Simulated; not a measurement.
IrC:
```
IrC
1.0
    0.00000     2.29000     2.29000
    2.29000     0.00000     2.29000
    2.29000     2.29000     0.00000
Ir C
1 1
Cartesian
  0.00000   0.00000   0.00000
  1.14500   1.14500   1.14500
```

Relaxed with PBEsol. Special points in fractions of this cell's reciprocal vectors: Γ (0.000, 0.000, 0.000); X (0.500, 0.000, 0.500); U (0.625, 0.250, 0.625); K (0.375, 0.375, 0.750); L (0.500, 0.500, 0.500); W (0.500, 0.250, 0.750).

Task: List the band energies nearest the Fermi level at these points for PBEsol in a plane-wave PAW code.

Result: In eV from the Fermi level; about four levels below and at most one above (degenerate sets whole), none deeper than 8.9 eV; … stands for higher levels left out; points with the same levels are listed once.

```
k                          below   above
-  -----------------------------  ------
Γ  -6.89 -6.89 -6.89 -2.45 -2.45  3.44 …
X  -3.97 -3.97 -3.24 -1.32 -0.17       …
U        -4.28 -4.02 -2.04 -0.30  1.76 …
L  -6.20 -6.20 -1.81 -1.81 -0.94       …
W        -4.70 -2.57 -2.35 -0.87  1.14 …
```

Space group F-43m (zinc blende). The start of the workflow was typed in or built on a structure type; neither database checked (COD, Materials Project) lists it. Its standing as an ambient phase is unchecked. The cell was relaxed with PBEsol under the symmetry of its start; its stability against distortions is not shown here. The run is not spin-polarised. Its formation energy is positive at this level, so the cell may be metastable or incomplete. Scalar-relativistic: spin–orbit coupling is off unless named, which matters more the heavier the elements.

Potentials: the earlier of the program's two PAW sets. The files were generated under PBE; for other functionals the program regenerates the frozen cores, and for LDA and PBEsol the local potential too.
